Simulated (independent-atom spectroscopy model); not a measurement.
## Ion backscattering of Hf₈Ni₂₁

Material: Hf₈Ni₂₁, density 11.457 g/cm³ (from a DFT-relaxed cell). Calculated for a thin film: kinematic factor at the mean atomic weight, Rutherford cross section in the laboratory frame with L'Ecuyer screening, area = atoms × cross section. Energy loss, isotope splitting and nuclear resonances are left out, resolution is ideal, and atoms about as light as the ion give no peak.

Conditions: 1 MeV ⁴He ions, scattering angle 170°.

| energy (keV) | assignment | relative intensity | kinematic factor | cross section (b/sr) |
| --- | --- | --- | --- | --- |
| 763 | Ni | 40.2 | 0.7625 | 4.05 |
| 915 | Hf | 100.0 | 0.9148 | 26.4 |
